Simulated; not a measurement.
Q: Monolayer Fe3GeTe2 (Fe3GeTe2-type, P-6m2 in the vacuum cell, 6 atoms) is relaxed with PBE in a plane-wave PAW code. What in-plane lattice and thickness result?

A: a = 4.053 Å; 5.15 Å between the outermost nuclei.

Electronic character: metallic. Work function: 4.16 eV. Magnetic order: ferromagnetic. Net moment: 1.06 μB per atom.

The layer was typed in or built on a layer type; whether it exists free-standing was not checked. Symmetry was held in the PBE relaxation; its stability against distortions is not shown here. The final state is ferromagnetic, which is not proven to be the ground state. No Hubbard U is applied. Scalar-relativistic: spin–orbit coupling is off unless named, which matters more the heavier the elements.

Potentials: the later of the program's two PAW sets.
